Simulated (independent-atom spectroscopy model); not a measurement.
KAlP₄H₄O₁₄: X-ray fluorescence

Material: KAlP₄H₄O₁₄, density 2.483 g/cm³ (from a DFT-relaxed cell). Simulated primary fluorescence of a thick homogeneous sample (Sherman equation, xraylib cascade cross sections); no secondary enhancement or detector response. Only a fixed set of main lines is modelled (Kα, Kβ; from Sc Lℓ, Lη, Lα, Lβ1-4,6,15, Lγ1-3; from Gd Mα and Mβ, which are rough), and Siegbahn partners within 80 eV are merged at their weighted mean. Lines under 1 keV or 0.3 % are left out.

Conditions: 15 keV photons, incidence 30°, take-off 60° from the surface.

```tsv
energy (keV)	assignment	relative intensity	depth (μm)
1.487	Al Kα1,2	2.2	2.8
2.010	P Kα1,2	45.8	5.2
2.136	P Kβ1,3	2.4	6.1
3.313	K Kα1,2	100.0	8.5
3.590	K Kβ1,3	14.3	10
```

The depth is the 1/e sampling depth of each line in this geometry.

**Question.** How do the shares of the listed intensity compare with the atomic fractions?

**Answer.** K: 69.4 % of the intensity, 4.2 % of the atoms; P: 29.3 % of the intensity, 16.7 % of the atoms; Al: 1.3 % of the intensity, 4.2 % of the atoms. Excitation, fluorescence yield and absorption in the matrix differ from line to line. No peak is listed for H, O (not excited, outside the range or under the cut).
